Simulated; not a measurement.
BaS:
```yaml
crystal:
  lattice:
    - [4.46182, 0.00000, 0.00000]
    - [0.00000, 4.46182, 0.00000]
    - [0.00000, 0.00000, 33.00000]
  atoms:
    - { symbol: Ba, position: [0.00000, 0.50000, 0.45267] }
    - { symbol: S, position: [0.50000, 0.00000, 0.45344] }
    - { symbol: S, position: [0.00000, 0.50000, 0.54656] }
    - { symbol: Ba, position: [0.50000, 0.00000, 0.54733] }
```
The layer is periodic in x and y and isolated along z.

Relaxed with PBE.

Task: All from the unnamed program at the PBE level (PAW), unless another level is named. Give the electron effective mass with spin–orbit coupling, in the valley at Γ.

Result: 0.34 mₑ.

Task: Give the band gap.

Result: 2.34 eV (direct).

Task: What about the gap with spin–orbit coupling?

Result: 2.29 eV.

Space group P4/nmm (square). The layer was typed in or built on a layer type; whether it exists free-standing was not checked. The cell was relaxed with PBE under the symmetry of its start; whether a distortion lowers the energy is not shown. Scalar-relativistic: spin–orbit coupling is off unless named, which matters more the heavier the elements.

Potentials: the later of the program's two PAW sets.
